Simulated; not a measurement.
Input:

CoO:
```
CoO
1.0
    1.56566     0.90393     4.93647
   -1.56566     0.90393     4.93647
    0.00000    -1.80787     4.93647
Co O
2 2
Direct
  0.00353   0.00353   0.00353
  0.49738   0.49738   0.49738
  0.37227   0.37227   0.37227
  0.87683   0.87683   0.87683
```
The run is spin-polarised.

This is the PBEsol-relaxed structure.

**Question.** All from the unnamed program at the PBEsol level (PAW), unless another level is named. Predict the magnetic order.

**Answer.** ferrimagnetic.

Space group R3m. The workflow started from a Materials Project entry (that database holds measured and hypothetical structures alike); the Crystallography Open Database copy checked does not list it. It is not the phase usual at ambient conditions (space group No. 225). The cell was relaxed with PBEsol under the symmetry of its start, as lowered by the spin order; its stability against distortions is not shown here. Magnetic state: ferrimagnetic (net 0.37 μB per cell), not a proven ground state. The lowest of 5 collinear starts compared on coarse meshes (ties went to the first, and starts can fall back to one state) was antiferromagnetic; the net moment appeared on relaxing that zinc-blende-type cell, as its two Co sites became inequivalent. No Hubbard U is applied.

Potentials: the later of the program's two PAW sets.
